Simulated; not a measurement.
KNbO$_{3}$:
Space group P4mm (No. 99); a = b = 3.975 Å, c = 4.107 Å, α = β = γ = 90.00°

```json
[
 {"atom": "Nb", "site": "1b", "symmetry": "4mm", "x": "0.5000", "y": "0.5000", "z": "0.4524"},
 {"atom": "K", "site": "1a", "symmetry": "4mm", "x": "0.0000", "y": "0.0000", "z": "0.9352"},
 {"atom": "O", "site": "1b", "symmetry": "4mm", "x": "0.5000", "y": "0.5000", "z": "0.9016"},
 {"atom": "O", "site": "2c", "symmetry": "2mm.", "x": "0.0000", "y": "0.5000", "z": "0.4084"}
]
```

Relaxed at zero pressure with DFT-r²SCAN with PAW potentials.

The volume is lowered by 6 % and shape and atoms relax at that volume. What pressure results, and how do the axes share the change?

10.4 GPa; a -1.3 %, b -1.3 %, c -3.6 %; the energy rises by 23 meV/atom.

Give the new structure.


Space group P4mm (No. 99); a = b = 3.9251 Å, c = 3.9604 Å, α = β = γ = 90.00°

```tsv
atom	site	symmetry	x	y	z
Nb	1b	4mm	0.5000	0.5000	0.4403
K	1a	4mm	0.0000	0.0000	0.9279
O	1b	4mm	0.5000	0.5000	0.9146
O	2c	2mm.	0.0000	0.5000	0.4116
```

The phase is kept; no other phase was compared at this pressure.

This is a known high-temperature phase of the composition, computed here at zero pressure and temperature. The cell was relaxed with r²SCAN under the symmetry of its start. At this level the phase is dynamically unstable (imaginary phonons). No spin polarisation was allowed.

Potentials: the later of the program's two PAW sets.
